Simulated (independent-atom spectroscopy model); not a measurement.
Calculated: angle-resolved photoelectron peak ratio of a uniform film on a substrate, with effective attenuation lengths from TPP-2M inelastic mean free paths (nominal band gaps) corrected for elastic scattering by the single-scattering albedo, Dirac-Hartree-Slater cross sections, magic-angle geometry in the dipole approximation. Angles are from the surface normal. Film Sc (2.84 g/cm³) on InP (4.81 g/cm³), photon energy 1486.7 eV, peaks Sc 2p3/2 (film) and In 3d5/2 (substrate).

Attenuation lengths: 2.42 nm for the film peak in the film, 2.33 nm for the substrate peak in the film and 1.98 nm in the substrate.

**Question.** The model is R = R∞·[1 − exp(−d/(L_f cos θ))]/exp(−d/(L_s cos θ)), with L_f and L_s the lengths of the film and substrate peaks in the film, and R∞ = 0.7379 the ratio of the two bulk signals. How thick is the film?

| emission angle (°) | film/substrate ratio |
| --- | --- |
| 0 | 0.108 |
| 10 | 0.110 |
| 20 | 0.116 |
| 30 | 0.127 |
| 40 | 0.145 |
| 45 | 0.158 |
| 50 | 0.176 |
| 55 | 0.200 |

**Answer.** d = 0.33 nm. At normal emission 1 − exp(−d/L_f) = 0.127 and exp(−d/L_s) = 0.868, which gives R ≈ 0.108.
